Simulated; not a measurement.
A starting guess for Ca:

```
CELL_PARAMETERS angstrom
      0.00000     2.79000     2.79000
      2.79000     0.00000     2.79000
      2.79000     2.79000     0.00000
ATOMIC_POSITIONS crystal
  Ca 0.00000 0.00000 0.00000
```

### Question
What pressure does the unnamed program at the LDA level (PAW) find here?

### Answer
-2.1 GPa.

### Question
Cell and atoms are relaxed under the start's symmetry. What changes?

### Answer
The volume shrinks by 12.3 % and the energy changes by -38 meV/atom; space group Fm-3m. Structure at the end of this first relaxation, on a 10×10×10 k-mesh:
```
CELL_PARAMETERS angstrom
      0.00000     2.67013     2.67013
      2.67013     0.00000     2.67013
      2.67013     2.67013     0.00000
ATOMIC_POSITIONS crystal
  Ca 0.00000 0.00000 0.00000
```

Symmetry was held in the LDA relaxation.

Potentials: the later of the program's two PAW sets.
